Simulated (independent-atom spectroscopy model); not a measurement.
# X-ray reflectivity of GaP / SrTiO₃

Simulated: specular X-ray reflectivity by Parratt recursion with Névot-Croce roughness and Henke factors; no beam divergence or background; θ is the grazing angle of incidence, not 2θ. Photon energy 6930.3 eV; layers from the top.

| layer | density (g/cm³) | thickness (nm) | roughness of its top (nm) |
| --- | --- | --- | --- |
| GaP | 3.96 | 29.9 | 0.16 |
| SrTiO₃ | 5.12 | substrate | 0.77 |

```tsv
θ (°)	log₁₀ R
0.09	-0.01
0.13	-0.01
0.17	-0.02
0.21	-0.03
0.25	-0.04
0.29	-0.07
0.33	-0.34
0.37	-0.50
0.41	-1.90
0.45	-1.33
0.49	-1.54
0.53	-2.25
0.57	-2.04
0.61	-1.97
0.65	-2.36
0.69	-2.72
0.73	-2.45
0.77	-2.48
0.81	-2.85
0.85	-3.06
0.89	-2.83
0.93	-2.86
0.97	-3.18
1.01	-3.36
1.05	-3.17
1.09	-3.17
1.13	-3.43
1.17	-3.62
1.21	-3.46
1.25	-3.44
1.29	-3.65
1.33	-3.83
1.37	-3.73
1.41	-3.68
1.45	-3.83
1.49	-4.02
1.53	-3.97
1.57	-3.91
1.61	-4.01
1.65	-4.17
1.69	-4.17
1.73	-4.11
1.77	-4.17
1.81	-4.31
1.85	-4.35
1.89	-4.31
1.93	-4.33
1.97	-4.44
2.01	-4.51
2.05	-4.48
```

The reflectivity stays below one half from 0.33° on. Away from its ends the grid shows 11 minima deeper than 0.02 in log₁₀ R, and log₁₀ R is -4.5 at 2.05°.
